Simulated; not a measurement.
SiGe:
```xyz
4
Lattice="3.9111 0.0000 0.0000 -1.9556 3.3871 0.0000 0.0000 0.0000 6.4536" Properties=species:S:1:pos:R:3 pbc="T T T"
Ge     1.9556     1.1290     6.4519
Ge     0.0000     2.2581     3.2251
Si     1.9556     1.1290     4.0364
Si     0.0000     2.2581     0.8097
```

This is the HSE06-relaxed structure.

**Question.** All from HSE06 (plane waves, PAW), unless another level is named. Give the smallest direct gap on the standard path.

**Answer.** 1.07 eV.

**Question.** What about the band gap?

**Answer.** 0.98 eV (indirect).

**Question.** And the valence-band maximum?

**Answer.** at Γ.

**Question.** Next, the conduction-band minimum?

**Answer.** at M (3 equivalent valleys).

Space group P6_3mc (wurtzite). A made-up cell: these elements were put on the sites of a structure type; the Crystallography Open Database copy checked does not list it. Its standing as an ambient phase is unchecked. The HSE06 relaxation kept the symmetry of its start; its stability against distortions is not shown here. The hybrid was solved on a coarse mesh, the path and, where they were found, the r²SCAN edge points; its band edges are the extreme levels among these. Scalar-relativistic: spin–orbit coupling is off unless named, which matters more the heavier the elements.

Potentials: the later of the program's two PAW sets.
